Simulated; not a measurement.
HfN$_{4}$Si$_{2}$:
```
CELL_PARAMETERS angstrom
      3.02288     0.00000     0.00000
     -1.51144     2.61789     0.00000
      0.00000     0.00000    40.00000
ATOMIC_POSITIONS crystal
  N  0.33333 0.66667 0.41455
  Si 0.66667 0.33333 0.42619
  N  0.66667 0.33333 0.46965
  Hf 0.00000 0.00000 0.50000
  N  0.33333 0.66667 0.53035
  Si 0.33333 0.66667 0.57381
  N  0.66667 0.33333 0.58545
```
Free-standing layer in the xy plane with vacuum along z and no interaction between images.

Relaxed with r²SCAN+D4. Independent particles, no excitons; A = (ω/c) L ε₂ for a thin sheet at normal incidence, 0.1 eV broadening.

Question: Tabulate the unnamed absorbance from the program at the r²SCAN+D4 level (PAW).

Answer: 

```csv
E (eV),A xx (%)
0.2,0.0
0.4,0.0
0.6,0.0
0.8,0.0
1.0,0.0
1.2,0.0
1.4,0.0
1.6,0.0
1.8,0.0
2.0,0.4
2.2,4.7
2.4,4.5
2.6,4.1
2.8,3.8
3.0,3.6
3.2,3.7
3.4,3.8
3.6,4.1
3.8,4.6
4.0,4.6
4.2,3.1
4.4,5.6
4.6,4.3
4.8,3.9
5.0,4.9
5.2,5.4
5.4,6.6
5.6,7.1
5.8,9.8
6.0,13.9
6.2,13.3
6.4,14.2
6.6,16.2
6.8,14.9
7.0,12.2
7.2,9.7
7.4,11.6
7.6,13.4
7.8,14.5
8.0,16.1
```

Space group P-3m1 (MA2Z4 (octahedral core, outer Z over the far inner Z)-type). The layer was typed in or built on a layer type; whether it exists free-standing was not checked. The cell was relaxed with r²SCAN+D4 under the symmetry of its start; whether a distortion lowers the energy is not shown. The run is not spin-polarised. Spin–orbit coupling is left out wherever it is not named.

Potentials: the later of the program's two PAW sets.
